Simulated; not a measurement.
Ge$_{2}$Pt:
```cif
data_Ge4Pt2
_chemical_formula_sum 'Ge4 Pt2'
_space_group_name_H-M_alt 'Pnnm'
_space_group_IT_number 58
_space_group_name_Hall '-P 2 2n'
_cell_length_a 5.82898
_cell_length_b 6.27873
_cell_length_c 2.98937
_cell_angle_alpha 90.000
_cell_angle_beta 90.000
_cell_angle_gamma 90.000
loop_
_space_group_symop_operation_xyz
  'x, y, z'
  '-x, -y, -z'
  '-x, -y, z'
  'x, y, -z'
  'x+1/2, -y+1/2, -z+1/2'
  '-x+1/2, y+1/2, z+1/2'
  '-x+1/2, y+1/2, -z+1/2'
  'x+1/2, -y+1/2, z+1/2'
loop_
_atom_site_label
_atom_site_type_symbol
_atom_site_symmetry_multiplicity
_atom_site_Wyckoff_symbol
_atom_site_fract_x
_atom_site_fract_y
_atom_site_fract_z
_atom_site_occupancy
Ge1 Ge 4 g 0.16859 0.62778 0.00000 1
Pt1 Pt 2 a 0.00000 0.00000 0.00000 1
```

Relaxed at zero pressure with plane-wave PAW PBE.

### Question
The volume is lowered by 3 % and shape and atoms relax at that volume. What pressure results, and how do the axes share the change?

### Answer
3.6 GPa; a -0.4 %, b -0.7 %, c -1.9 %; the energy rises by 6 meV/atom.

### Question
Give the new structure.

### Answer

Space group Pnnm (No. 58); a = 5.8061 Å, b = 6.2320 Å, c = 2.9330 Å, α = β = γ = 90.00°

```tsv
atom	site	symmetry	x	y	z
Ge	4g	..m	0.1665	0.6278	0.0000
Pt	2a	..2/m	0.0000	0.0000	0.0000
```

The phase is kept; no other phase was compared at this pressure.

The first step of the workflow began from a Materials Project structure, measured or hypothetical; the Crystallography Open Database files this formula in space group No. 58, but the cells were not matched. Whether it is the stable phase at ambient conditions was not checked. The PBE relaxation kept the symmetry of its start; its stability against distortions is not shown here. The run is not spin-polarised. Spin–orbit coupling is left out wherever it is not named.

Potentials: the later of the program's two PAW sets.
